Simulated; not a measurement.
All numbers below come from DFT PBE, scalar-relativistic, plane waves, PAW. Cutoff 420 eV, Γ-centred meshes of about 0.25 Å⁻¹ or finer for metals and 0.3 Å⁻¹ for insulators (2π included), Gaussian smearing. No spin polarisation.

A search for Be3TeSe2 relaxed 37 candidates briefly (structure types from databases with the species swapped, cells proposed by chemical analogy and random cells on Wyckoff sites, of up to 12 atoms) and refined the best few, then tested the leader with random kicks.

Energies over the elements count from the elements' standard structures at the same level, with no fitted energy shifts.

Q: What is the best cell found for Be3TeSe2?

A: Space group Imm2 (No. 44), orthorhombic, a = 3.782 Å, b = 11.335 Å, c = 5.335 Å. Be on a site of symmetry m has 3 Se at 2.25–2.28 Å and 1 Te at 2.44 Å; Be on a site of symmetry mm2 has 2 Se at 2.25 Å and 2 Te at 2.40 Å; Te is surrounded by 4 Be at 2.40–2.44 Å; Se is surrounded by 4 Be at 2.25–2.28 Å. It came from a cell proposed by chemical analogy (Imm2). The next of the refined candidates, in Cmc2_1 (No. 36), is level with it within the noise. Its energy over the elements is −0.625 eV/atom, and it has a gap of 2.06 eV on the mesh. Its phonons weren't computed. With its atoms moved at random it came back.

```
Be Te Se
1.0
    -1.89121    5.66745    2.66726
     1.89121   -5.66745    2.66726
     1.89121    5.66745   -2.66726
Be Te Se
3 1 2
Direct
  0.43925 0.26295 0.17630
  0.08665 0.26295 0.82370
  0.72305 0.22305 0.50000
  0.00038 0.00038 0.00000
  0.33150 0.00033 0.33117
  0.66916 0.00033 0.66883
```

It is the lowest that this search found, not a proven ground state; larger cells weren't tried, and a mixture of other phases may lie lower. Spin–orbit coupling, which can matter for Te, is left out. Kohn–Sham gaps at this level usually fall short of measured ones. The missing spin–orbit coupling can work the other way here. The reference forms of Se and Te are held partly by dispersion forces, which this level lacks. The runs of the search kept here took about 240 CPU minutes on Intel(R) Xeon(R) Platinum 8559C (Emerald Rapids), a shared host. Some structure types and database cells were kept out of the candidates from the start, so a known form may be missing.
